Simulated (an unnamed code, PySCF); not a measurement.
# H3Sn (SMILES [SnH3], multiplicity 2): values from several kinds of calculation

```csv
quantity,value,level,conditions
dipole moment,0.33 D,"CAM-B3LYP/def2-TZVPD, PySCF",[1]
dipole moment,0.28 D,"PBE/def2-TZVPD, PySCF",[1]
dipole moment,0.35 D,"PBE0/def2-TZVPD, PySCF",[2]
dipole moment,0.32 D,"ωB97X/def2-TZVPD, PySCF",[2]
mean static polarisability,48.0 bohr³,"CAM-B3LYP/def2-TZVPD, PySCF",[1]
mean static polarisability,50.4 bohr³,"PBE/def2-TZVPD, PySCF",[1]
mean static polarisability,48.9 bohr³,"PBE0/def2-TZVPD, PySCF",[2]
mean static polarisability,48.0 bohr³,"ωB97X/def2-TZVPD, PySCF",[2]
atomisation energy,181.6 kcal/mol,"CCSD(T)/CBS(def2-TZVPP,def2-QZVPP) + [CCSDT(Q) - CCSD(T)]/def2-QZVPP + [CCSDTQ - CCSDT(Q)]/def2-SVP, the unnamed code",[3]
atomisation energy De,758.2 kJ/mol,"CCSD(T)/CBS(def2-TZVPPD,def2-QZVPPD), the unnamed code",[4]
vertical ionisation energy (to the singlet),8.32 eV,"CCSD(T)/CBS(def2-TZVPPD,def2-QZVPPD), the unnamed code",[4]
```

[1] gas phase, geometry PBE0-D3(BJ)/def2-TZVPD. [2] gas phase, geometry B3LYP-D3(BJ)/def2-TZVPD. [3] electronic, to ground-state atoms. No spin-orbit coupling. [4] geometry B3LYP-D3(BJ)/def2-TZVP (unnamed code). Frozen core, no spin-orbit coupling.

Each value carries the errors of the level beside it; levels differ from row to row.
